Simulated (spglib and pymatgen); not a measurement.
RbH: cubic, a = 6.0082 Å, b = 6.0082 Å, c = 6.0082 Å, α = 90.00°, β = 90.00°, γ = 90.00°.

### Question
Compute d for (-1 3 -1) and (1 -1 1) and their interplanar angle.

### Answer
d(-1 3 -1) = 1.812 Å, d(1 -1 1) = 3.469 Å, angle between normals 150.5°; both lie in the zone [1 0 -1].

### Question
Compute d for (210) and (231) and their interplanar angle.

### Answer
d(210) = 2.687 Å, d(231) = 1.606 Å, angle between normals 33.2°; both lie in the zone [1 -2 4].

### Question
Compute d for (301) and (1 2 -1) and their interplanar angle.

### Answer
d(301) = 1.900 Å, d(1 2 -1) = 2.453 Å, angle between normals 75.0°; both lie in the zone [-1 2 3].

The structure is the DFT-relaxed one (GGA, GGA+U or r2SCAN) of Materials Project entry mp-24721. (spglib and pymatgen; tolerance 0.01 Å.)
